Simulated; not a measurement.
# PaBr4: reading a single point

```yaml
crystal:
  lattice:
    - [-4.38916, 4.38916, 3.95790]
    - [4.38916, -4.38916, 3.95790]
    - [4.38916, 4.38916, -3.95790]
  atoms:
    - { symbol: Br, position: [0.36100, 0.80400, 0.55700] }
    - { symbol: Br, position: [0.80400, 0.74700, 0.44300] }
    - { symbol: Br, position: [0.74700, 0.80400, 0.94300] }
    - { symbol: Br, position: [0.80400, 0.36100, 0.05700] }
    - { symbol: Br, position: [0.63900, 0.19600, 0.44300] }
    - { symbol: Br, position: [0.19600, 0.63900, 0.94300] }
    - { symbol: Br, position: [0.25300, 0.19600, 0.05700] }
    - { symbol: Br, position: [0.19600, 0.25300, 0.55700] }
    - { symbol: Pa, position: [0.12500, 0.87500, 0.25000] }
    - { symbol: Pa, position: [0.87500, 0.12500, 0.75000] }
```

The numbers come from plane-wave PAW DFT: r2SCAN, no spin polarisation, 500 eV, 6×6×6 Γ-centred k points, fermi-dirac occupations (width 0.1 eV). Nothing was relaxed.

(1) Is the cell too large or too small?

(2) Give the Bader charges.

(3) What is the formation energy?

(4) Is there a gap?

Origin: a database entry at a rescaled volume. Caveats: many states at the Fermi level without spin polarisation, so a magnetic state may lie lower.

Answers

(1) The pressure is 3.7 GPa (compression positive), so with the atoms held at these fractions the cell would first expand; the forces are large, so a full relaxation may end otherwise.

(2) Bader charges in e: Pa +2.31, Br -0.58. In the mean Pa gives up most and Br takes most.

(3) -1.58 eV an atom against the elements' usual phases (free molecules for gases, crystals otherwise, with no correction for O₂ or N₂), so it is bound against them; other compounds may still compete. Relaxing would lower it.

(4) It is a metal, with about 14 states/eV a cell as the mean within 0.25 eV of the Fermi level, mostly Pa f (96 %).

Run time: the run behind this (10 atoms in its input) took 4.8 min of wall time on one thread (processor not recorded). The program was a development build.
